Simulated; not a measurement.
Total density of states per atom from PBE in a plane-wave PAW code, in 0.25 eV bins, energy from the Fermi level:

(E (eV), states/eV/atom): (-7.85, 0.73); (-7.60, 0.89); (-7.35, 1.45); (-7.10, 1.39); (-6.85, 0.66); (-6.60, 0.71); (-6.35, 1.57); (-6.10, 1.47); (-5.85, 1.42); (-5.60, 1.17); (-5.35, 0.36); (-5.10, 0.24); (-4.85, 0.27); (-4.60, 0.20); (-4.35, 0.16); (-4.10, 0.14); (-3.85, 0.22); (-3.60, 0.45); (-3.35, 0.36); (-3.10, 0.26); (-2.85, 0.18); (-2.60, 0.14); (-2.35, 0.14); (-2.10, 0.30); (-1.85, 0.23); (-1.60, 0.26); (-1.35, 0.58); (-1.10, 0.44); (-0.85, 0.41); (-0.60, 0.32); (-0.35, 0.26); (-0.10, 0.69); (0.15, 0.59); (0.40, 0.39); (0.65, 0.43); (0.90, 0.35); (1.15, 0.58); (1.40, 0.78); (1.65, 1.18); (1.90, 0.47); (2.15, 0.73); (2.40, 0.39); (2.65, 0.22); (2.90, 0.21); (3.15, 0.23); (3.40, 0.32); (3.65, 0.50); (3.90, 0.39); (4.15, 0.47); (4.40, 0.49); (4.65, 0.29)

Q: Which compound is it?
A. Hf2F2N, M2XT2 MXene (fcc sites)-type layer
B. W2CF2, M2XT2 MXene (fcc sites)-type layer
C. Zr2F2N, M2XT2 MXene (hcp sites)-type layer
D. W2CH2O2, M2XT2 MXene (fcc sites)-type layer

A: B, W2CF2, M2XT2 MXene (fcc sites)-type layer

Space group P-3m1 (M2XT2 MXene (fcc sites)-type). The layer was typed in or built on a layer type; whether it exists free-standing was not checked. The PBE relaxation kept the symmetry of its start. At this level the flat layer is dynamically unstable (imaginary phonons). No spin polarisation was allowed. No Hubbard U is applied. Spin–orbit coupling is left out wherever it is not named.

Potentials: the later of the program's two PAW sets.
